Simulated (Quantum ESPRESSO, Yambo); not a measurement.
G0W0 results for WSe₂ monolayer at -3 % biaxial strain

```
WSe2
1.0
    3.17313     0.00000     0.00000
   -1.58657     2.74801     0.00000
    0.00000     0.00000    16.30000
Se W
2 1
Direct
  0.00000   0.00000   0.89499
  0.00000   0.00000   0.10501
  0.33333   0.66667   0.00000
```

The PBEsol cell relaxed from Materials Project entry mp-1821 was given a biaxial strain of -3 % in the plane, and the atoms were relaxed again, with the Coulomb interaction truncated along z.

Starting point: norm-conserving PBE (stringent potentials; Quantum ESPRESSO, 104 Ry, no spin-orbit coupling). G0W0 in Yambo: 6×6×1 Γ-centred k mesh, bands 20 to 161 and a 8 Ry block in the screening, 161 bands in G with the Bruneval-Gonze terminator, plasmon pole fitted at 27.2 eV, slab-truncated Coulomb interaction, stochastic integration of W near q = 0.

* **PBE gap along the band path**: 1.52 eV
* **PBE gap between the mesh's edge points (K → (0.167, 0.167))**: 1.52 eV
* **G0W0 gap between the same points**: 2.22 eV
* **PBE smallest direct gap on the mesh (at K)**: 2.15 eV
* **G0W0 direct gap at that point**: 3.00 eV

```
k point         band  E PBE (eV)  E QP (eV)  shift (eV)     Z
--------------  ----  ----------  ---------  ----------  ----
Γ                 VB       -0.81      -1.03       -0.22  0.75
Γ                 CB        3.36       4.08        0.73  0.75
(0.167, 0.167)    VB       -0.75      -0.90       -0.15  0.75
(0.167, 0.167)    CB        1.52       2.10        0.58  0.76
K                 VB        0.00      -0.13       -0.13  0.75
K                 CB        2.15       2.88        0.73  0.75
```

Energies count from the PBE valence-band maximum.

Convergence of the G0W0 settings was not tested.

Without spin-orbit coupling, band edges of such heavy elements can be off by tenths of an eV.
